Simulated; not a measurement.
Y2C:
```cif
data_CY2
_chemical_formula_sum 'C1 Y2'
_space_group_name_H-M_alt 'P-3m1'
_space_group_IT_number 164
_space_group_name_Hall '-P 3 2"'
_cell_length_a 3.54337
_cell_length_b 3.54337
_cell_length_c 6.19418
_cell_angle_alpha 90.000
_cell_angle_beta 90.000
_cell_angle_gamma 120.000
loop_
_atom_site_label
_atom_site_type_symbol
_atom_site_symmetry_multiplicity
_atom_site_Wyckoff_symbol
_atom_site_fract_x
_atom_site_fract_y
_atom_site_fract_z
_atom_site_occupancy
C1 C 1 a 0.00000 0.00000 0.00000 1
Y1 Y 2 d 0.33333 0.66667 0.21642 1
```

Relaxed with PBEsol.

Q: Decompose the optical modes at the zone centre into irreducible representations, and say which are infrared and Raman allowed.

A: Point group -3m: Γ_opt = A1g + A2u + Eg + Eu. Infrared: A2u, Eu. Raman: A1g, Eg.

Q: Assign frequencies (DFPT, the unnamed program at the PBEsol level (PAW)).

A: Eg 135, A1g 223, Eu 362, A2u 402 cm⁻¹.

The cell is a constructed one: a structure type filled with these elements; neither database checked (COD, Materials Project) lists it. COD files the formula under space group No. 166, so this cell is another polymorph or a model. Whether it is the stable phase at ambient conditions was not checked. Symmetry was held in the PBEsol relaxation; of distortions, only those at the zone centre were tested. The run is not spin-polarised. As this level gives no gap, phonon frequencies hold no LO–TO term and depend on the k-mesh and smearing (Fermi–Dirac, 0.1 eV here).

Potentials: the earlier of the program's two PAW sets. The files were generated under PBE; for other functionals the program regenerates the frozen cores, and for LDA and PBEsol the local potential too.
